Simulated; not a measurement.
Is this AlCu4 stable against decomposition?

Method: DFT PBE, scalar-relativistic, plane waves, PAW. Settings: cutoff 420 eV, Γ-centred meshes spaced at most about 0.3 Å⁻¹, and about 0.25 Å⁻¹ or finer for metals (2π included), Gaussian smearing. No spin polarisation.

Formation energies are uncorrected and refer to the elements' standard structures at the same level.

All energies are static (0 K, no zero-point motion).

The competitors are the elements and 6 reference phases of this chemical system (from databases or known types: Al2Cu, Al3Cu, Al3Cu2, Al4Cu9, AlCu, AlCu3), relaxed at the same level; other known phases may be missing.

The candidate was reached from: Al and Cu ordered on hcp sites.

```
CELL_PARAMETERS angstrom
2.65488 0.00000 0.00000
-1.32744 2.29920 0.00000
0.00000 0.00000 20.71606
ATOMIC_POSITIONS crystal
Al 0.33333 0.66667 0.75000
Al 0.66667 0.33333 0.25000
Cu 0.33333 0.66667 0.95032
Cu 0.33333 0.66667 0.14946
Cu 0.33333 0.66667 0.35054
Cu 0.33333 0.66667 0.54968
Cu 0.66667 0.33333 0.04968
Cu 0.66667 0.33333 0.45032
Cu 0.66667 0.33333 0.64946
Cu 0.66667 0.33333 0.85054
```

Question: Is it stable, and against what?

Answer: Not stable. Its formation energy is -0.035 eV/atom. The lowest competing mixture at this composition is this:

```
phase    space group             source  share of atoms  ΔE_f (eV/atom)
   Cu              -            element          0.2000         -0.0001
AlCu3  Pmmn (No. 59)  Materials Project          0.8000          -0.192
```

The lowest database cell of Cu (-0.0001) lies slightly below the reference, hence the non-zero entry.

The mixture lies at -0.154 eV/atom, and the candidate lies 119 meV/atom above it. The candidate matches no cell in the subsets of the Crystallography Open Database and the Materials Project at hand. It is metastable at best. Whether it is a true minimum wasn't tested by phonons.
